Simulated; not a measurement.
Relaxed TiPbO₃ (cubic perovskite):

```
TiPbO3
1.0
    3.96654     0.00000     0.00000
    0.00000     3.96654     0.00000
    0.00000     0.00000     3.96654
Pb Ti O
1 1 3
Cartesian
  0.00000   0.00000   0.00000
  1.98327   1.98327   1.98327
  0.00000   1.98327   1.98327
  1.98327   1.98327   0.00000
  1.98327   0.00000   1.98327
```

These are PBE (plane waves to 420 eV, PAW, scalar-relativistic) values and carry that method's errors. k mesh 7×7×7 (Γ-centred), Fermi-Dirac smearing 0.05 eV. Spin-orbit coupling is left out, though Pb is heavy. The PAW data are the program's earlier set. This is a high-temperature form of TiPbO3. TiPbO3 is run without spin polarisation. TiPbO3 was relaxed with its symmetry unable to fall.

One atom of the cell was then moved (with its periodic images), all else fixed, and the forces (eV/Å) came out as:

```json
[
 {"atom": "Pb1", "Fx": "0.096", "Fy": "-0.139", "Fz": "0.000"},
 {"atom": "Ti2", "Fx": "-0.111", "Fy": "-0.044", "Fz": "0.000"},
 {"atom": "O3", "Fx": "-1.360", "Fy": "-0.497", "Fz": "0.000"},
 {"atom": "O4", "Fx": "0.673", "Fy": "-0.029", "Fz": "0.000"},
 {"atom": "O5", "Fx": "0.702", "Fy": "0.709", "Fz": "0.000"}
]
```

Task: Which atom was moved, and by which vector (Å)?

Result: O3, by (0.15, 0.15, 0.00), 0.21 Å in all.

(For displaced atoms, the force is minus the slope of the energy, and its curvature is a force constant, which sets phonon frequencies.)
